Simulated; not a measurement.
Crystals of one structure type (rock salt), relaxed and computed with an electronic-structure code at the r²SCAN level (PAW).

```tsv
crystal	a (Å)	ΔH_f (eV/atom)	B₀ by P(V) fit (GPa)
AlRu	4.937	0.16	155
NbRu	5.164	0.34	200
MoRu	5.072	0.90	230
TaRu	5.169	0.33	214
```

Typed or built starts, not in the databases checked: AlRu, rock salt; NbRu, rock salt; MoRu, rock salt; TaRu, rock salt. Unstable at this level: AlRu, rock salt; NbRu, rock salt; MoRu, rock salt; TaRu, rock salt. All cells were relaxed under the symmetry of their starts (and spin orders); stability against distortions was not tested throughout. Rows with no word on spin ran without spin polarisation. Scalar-relativistic: spin–orbit coupling is off unless named, which matters more the heavier the elements.

Potentials: the earlier of the program's two PAW sets.

Formation energies count from the lowest solids of the elements computed at the same level, not from gases.
